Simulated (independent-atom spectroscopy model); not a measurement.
Model calculation of the specular X-ray reflectivity by Parratt recursion with Névot-Croce roughness and Henke factors; no beam divergence or background; θ is the grazing angle of incidence, not 2θ. Photon energy 10000 eV (λ = 1.2398 Å).

Problem. A film of W lies on Al₂O₃ (density 3.95 g/cm³, roughness 0.85 nm). What thickness, density and surface roughness give this curve?

```tsv
θ (°)	log₁₀ R
0.1	-0.02
0.15	-0.02
0.2	-0.03
0.25	-0.05
0.3	-0.08
0.35	-0.13
0.4	-0.25
0.45	-0.53
0.5	-1.13
0.55	-2.29
0.6	-2.10
0.65	-1.85
0.7	-1.93
0.75	-2.22
0.8	-2.75
0.85	-3.72
0.9	-3.71
0.95	-3.28
1	-3.21
1.05	-3.35
1.1	-3.66
1.15	-4.19
1.2	-5.18
1.25	-5.17
1.3	-4.70
1.35	-4.62
1.4	-4.74
1.45	-5.02
1.5	-5.50
1.55	-6.35
1.6	-7.07
1.65	-6.35
1.7	-6.19
1.75	-6.26
1.8	-6.50
1.85	-6.92
1.9	-7.60
```

Solution. The curve was made with thickness 9.29 nm, density 17.76 g/cm³ and roughness 0.87 nm. In a fit the fringe spacing fixes the thickness, the fringe contrast, and the critical angle where the film's is the higher one, the density, and the decay at high angle the roughness. Three successive clear minima on this grid, from 0.85° to 1.6°, give λ/(2Δsin θ) ≈ 9.5 nm without a refraction correction.
